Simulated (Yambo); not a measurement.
Yambo input for a free-standing CdCl$_{2}$ monolayer (symmetry P-3m1, slab cell 15.9 Å high) (a = b = 3.8156 Å, c = 15.9000 Å, α = β = 90.00°, γ = 120.00°), on PBEsol (Quantum ESPRESSO, PseudoDojo norm-conserving, 102 Ry, no spin-orbit coupling) wavefunctions on a 18×18×1 mesh:

```
rim_cut
optics
chi
dipoles
kernel
RandQpts= 1000000
RandGvec= 2 Ry
CUTGeo= "slab z"
FFTGvecs= 30 Ry
Chimod= "HARTREE"
NGsBlkXd= 2 Ry
% QpntsRXd
 1 | 1 |
%
% BndsRnXd
 5 | 53 |
%
GrFnTpXd= "R"
% EnRngeXd
 0.0 | 20.0 | eV
%
% DmRngeXd
 0.2 | 0.2 | eV
%
CGrdSpXd= 50
ETStpsXd= 161
% LongDrXd
 1.0 | 0.0 | 0.0 |
%
```

First lines of the file o-*.alpha_q1_inv_rpa_dyson:

```
Polarizability  ( -<<X>> ) @ Q(1):   1.00000000     0.00000000     0.00000000    [q->0 direction]
#
# Polarizability units: length
#
# [ X ] Hartree size     :   79
# [GEN] GF Energies     : Perdew, Burke & Ernzerhof SOL(X)+Perdew, Burke & Ernzerhof SOL(C)
# [GEN] Green`s Function     : Retarded
#
# [GEN] Gauge     : Length
# [GEN] [r,Vnl] included     : yes
#
#    E[1] [eV]     Im(alpha)     Re(alpha)     Im(alpha_o)     Re(alpha_o)
#
     0.000000     -0.178322E-7     2.207558     -0.32724E-17     2.625638
     0.125000     0.001878     2.208142     0.002232     2.626333
     0.250000     0.003764     2.209897     0.004474     2.628420
     0.375000     0.005667     2.212832     0.006736     2.631909
     0.500000     0.007597     2.216959     0.009028     2.636815
     0.625000     0.009562     2.222297     0.011360     2.643159
     0.750000     0.011572     2.228872     0.013743     2.650970
     0.875000     0.013638     2.236714     0.016190     2.660283
     1.000000     0.015771     2.245861     0.018712     2.671141
     1.125000     0.017984     2.256359     0.021325     2.683596
     1.250000     0.020290     2.268260     0.024043     2.697707
     1.375000     0.022704     2.281627     0.026884     2.713544
     1.500000     0.025244     2.296532     0.029866     2.731190
     1.625000     0.027930     2.313057     0.033012     2.750736
     1.750000     0.030784     2.331300     0.036346     2.772292
     1.875000     0.033833     2.351369     0.039897     2.795981
     2.000000     0.037106     2.373395     0.043698     2.821946
     2.125000     0.040642     2.397526     0.047791     2.850352
     2.250000     0.044483     2.423933     0.052220     2.881391
     2.375000     0.048683     2.452818     0.057044     2.915286
     2.500000     0.053307     2.484419     0.062332     2.952294
     2.625000     0.058435     2.519013     0.068169     2.992723
     2.750000     0.064171     2.556934     0.074664     3.036934
     2.875000     0.070645     2.598581     0.081952     3.085359
     3.000000     0.078029     2.644441     0.090214     3.138522
     3.125000     0.086555     2.695112     0.099686     3.197062
     3.250000     0.096541     2.751341     0.110694     3.261771
     3.375000     0.108444     2.814077     0.123699     3.333650
     3.500000     0.122944     2.884548     0.139383     3.413981
     3.625000     0.141112     2.964366     0.158809     3.504436
     3.750000     0.164768     3.055648     0.183756     3.607203
```
(The file goes on to the top of the energy range; α is in bohr.) Convergence of the RPA response with its 18×18×1 mesh was not tested.

Geometry relaxed with PBEsol.

This is a model layer cut from the bulk structure; whether it is stable on its own was not checked.
